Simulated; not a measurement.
# YbSi2Ni2: settings compared

Launch command:

```bash
dft run input.yaml --threads 1 --pin off --max-ram 2560MiB --backend cpu --events-out ev --progress --plain --runs-dir out
```

Input:

```yaml
crystal:
  lattice:
    - [-0.018372, 3.854642, 0.005523]
    - [3.964739, -0.018372, 0.037401]
    - [1.927569, 1.9114, -4.814097]
  atoms:
    - { symbol: Ni, position: [0.768143, 0.244523, 0.461343] }
    - { symbol: Ni, position: [0.230714, 0.747684, 0.52161] }
    - { symbol: Si, position: [0.375194, 0.375144, 0.220112] }
    - { symbol: Si, position: [0.632728, 0.658881, 0.74281] }
    - { symbol: Yb, position: [0.046326, 0.973128, 0.976328] }
kpoints:
  mp_grid: { grid: [5, 5, 4], shift: [0.0, 0.0, 0.5] }
magnetization:
  spin_polarized: true
scf:
  occupations: { method: fermi_dirac }
hamiltonian:
  pseudopotentials: { kind: paw }
  xc: pbe
basis:
  ecutwfc: 420
output:
  forces: true
  stress: true
  eigenvalues: true
```

Origin of the cell: a strained cell with displaced atoms, so it need not be a known compound.

The smearing width isn't typed, so it takes its default of 0.1 eV.

Output of this run (shortened):

```
band count auto-derived: 42 (N_el = 68.0; filled up to band 34; 41 by the electrons, moments and atoms)
Pseudopotentials: kind: paw
Pseudopotential: Ni, paw, valence charge 18, recommended cutoff 420 eV (normal), Ni.paw
Pseudopotential: Si, paw, valence charge 4, recommended cutoff 420 eV (normal), Si.paw
Pseudopotential: Yb, paw, valence charge 24, recommended cutoff 420 eV (normal), Yb.paw
Functional definition: PBE
  exchange = pbe_x(kappa = kappa, mu = beta*pi^2/3)
  correlation = pbe_c(beta = beta)
Crystal: 5 atoms, lattice volume = 73.892 Å³
Basis set: ecut = 420 eV, 1465 PW (Γ), exchange–correlation on 54×54×80 points (8 copies of the dense FFT grid, shifted against one another)
Bands: 42, of which v1, the nominal top of the filled ones, is band 34 counted from 1 (33 counted from 0)
Symmetry: 1 space group operations
[… 8 lines left out …]
Initial density: superposition of atomic densities (chi_scale 0.1, normalization cell, long waves kept (reshape's long-wave potential 0.00 eV rms))
Functional: x = pbe(κ = 0.804, μ = 0.219515), c = pbe(β = 0.066725)
SCF iter   1: F=—  HF=-26755.577824 eV  Δρ=2.24e-1  dr2=1.61e2  dr2_m=0.00e0  M=0.000 μB ∫|m|=0.000 μB
SCF iter   2: F=—  HF=-26777.683142 eV  Δρ=1.54e-1  dr2=5.22e1  dr2_m=0.00e0  M=0.000 μB ∫|m|=0.000 μB  defer=3
SCF iter   3: F=—  HF=-26755.995137 eV  Δρ=7.60e-2  dr2=1.25e1  dr2_m=0.00e0  M=0.000 μB ∫|m|=0.000 μB  defer=47
SCF iter   4: F=—  HF=-26749.822308 eV  Δρ=6.02e-2  dr2=7.56e0  dr2_m=0.00e0  M=0.000 μB ∫|m|=0.000 μB  defer=75
SCF iter   5: F=—  HF=-26746.244019 eV  Δρ=1.68e-1  dr2=1.65e1  dr2_m=8.17e0  M=4.288 μB ∫|m|=4.288 μB  defer=73
[… 28 lines left out …]
SCF iter  34: F=—  HF=-26749.211049 eV  Δρ=2.73e-5  dr2=1.35e-6  dr2_m=0.00e0  M=0.000 μB ∫|m|=0.000 μB  defer=75
SCF iter  35: F=—  HF=-26749.211050 eV  Δρ=3.84e-5  dr2=3.20e-6  dr2_m=0.00e0  M=0.000 μB ∫|m|=0.000 μB  defer=75
SCF iter  36: F=—  HF=-26749.211050 eV  Δρ=1.43e-5  dr2=5.83e-7  dr2_m=0.00e0  M=0.000 μB ∫|m|=0.000 μB  defer=75
SCF iter  37: F=—  HF=-26749.211050 eV  Δρ=2.04e-5  dr2=1.46e-6  dr2_m=0.00e0  M=0.000 μB ∫|m|=0.000 μB  defer=75  recentre
SCF iter  38: F=-26749.211050 eV  HF=-26749.211050 eV  Δρ=2.41e-6  dr2=1.49e-8  dr2_m=0.00e0  M=0.000 μB ∫|m|=0.000 μB
SCF 1 converged in 38 iterations: F = -26749.211050 eV  dr2 = 1.49e-8
SCF converged after 38 iterations
Magnetization: 0.0000 μB (34.0000 up, 34.0000 down)
Absolute magnetization: 0.0000 μB (∫|ρ↑−ρ↓|)
Spin contamination: 0.0000 ħ² per cell (⟨S²⟩ above its minimum at these occupations)
Per-site moments (μB) at R_I (Å): [(0.0, 0.912245), (0.0, 0.893518), (0.0, 0.912245), (0.0, 0.893518), (0.0, 1.127382)]
Free energy (F): -26749.211050 eV
Harris-Foulkes:  -26749.211050 eV  (|F-HF|=9.51e-9)
Internal energy: -26749.027972 eV  (E = F + TS)
E sigma→0 (E₀):  -26749.119511 eV
Entropy (-TS):   -0.183078 eV (-36.616 meV/atom)
Fermi energy:    14.449167 eV
--- Per-component energies (eV) ---
  E_band       = -546.164706
  E_kinetic    = 1019.902771
  E_local      = -14568.189027  (includes V_loc(G=0)·N_el)
  E_nonlocal   = 1854.115552
  E_hartree    = 6300.973517
  E_xc         = -452.240376
  E_vxc        = -527.454591  (∫ρ·V_xc dr)
  E_paw        = -11630.698843  (= ΣΔE_a)
  E_vpaw       = -926.489135  (= ΣTr[D̂ρ^β])
  E_aug_tail   = 0.001001  (compensation charges beyond the density's cutoff)
  E_ewald      = -9272.892567
  E_smearing   = -0.183078  (= −TS)
  Σ components = -26749.211050   (vs F -26749.211050, Δ=0.00e0)
--- Forces (eV/Å), atoms counted from 1 ---
  atom   1  Ni     0.872926    -0.350755    -0.526697
  atom   2  Ni    -0.548508     0.558141     1.703695
  atom   3  Si     0.041254     0.935087    -1.022529
  atom   4  Si    -1.677581    -0.140875     0.397521
  atom   5  Yb     1.311915    -1.001607    -0.552000
  max |Σ_I F_I| component: 9.68e-6 eV/Å
--- Stress (GPa, compression-positive) ---
       -0.070176      -0.872109      -0.343035
       -0.872109       8.649682       1.927632
       -0.343035       1.927632       5.811138
  P = ⅓ Tr σ = 4.7969 GPa (47.969 kbar)
```

The same input was run again with these changes:

1. `scf.convergence.dr2_threshold` default → 1.0e-09; `hamiltonian.xc` pbe → rpbe; `scf.initial_density.chi_scale` default → 0.0
2. `hamiltonian.hubbard` default → { sites: [{ species: Ni, l: d, u_eff: 4.0 }], double_counting: fll }
3. `scf.mixing.preconditioner` default → kerker_dos
4. `crystal.symmetry` default → { detect: false }; `scf.initial_density.chi_scale` default → 0.1

```json
{"run": "base", "end": "converged", "SCF iterations": "38", "P (GPa)": "4.80", "max force component (eV/Å)": "1.704", "moment (μB)": "0.00", "ΔE(σ→0) (meV/atom)": "0"}
{"run": "1", "end": "converged", "SCF iterations": "38", "P (GPa)": "8.22", "max force component (eV/Å)": "1.765", "moment (μB)": "0.00", "ΔE(σ→0) (meV/atom)": "–"}
{"run": "2", "end": "converged", "SCF iterations": "35", "P (GPa)": "4.68", "max force component (eV/Å)": "1.634", "moment (μB)": "0.00", "ΔE(σ→0) (meV/atom)": "–"}
{"run": "3", "end": "converged", "SCF iterations": "39", "P (GPa)": "4.80", "max force component (eV/Å)": "1.704", "moment (μB)": "0.00", "ΔE(σ→0) (meV/atom)": "0.00"}
{"run": "4", "end": "converged", "SCF iterations": "38", "P (GPa)": "4.80", "max force component (eV/Å)": "1.704", "moment (μB)": "0.00", "ΔE(σ→0) (meV/atom)": "0.00"}
```

Energies are compared only where functional, datasets, charge and starting cell are the same.

Caveats of the base run: f shells without a U or exact exchange are poorly placed; no moments, though an odd count or open d shells may carry them; no spin-orbit coupling, though heavy elements are present; spin is on but no moment was typed; the k mesh is coarse if the cell is a metal.

Run 1: forces of this functional can be a tenth off on datasets made under PBE.

The base run took 40 s on 1 thread of Intel(R) Xeon(R) 6975P-C (Granite Rapids), with other jobs on the host, peak memory 0.54 GiB, from the program's own first density.
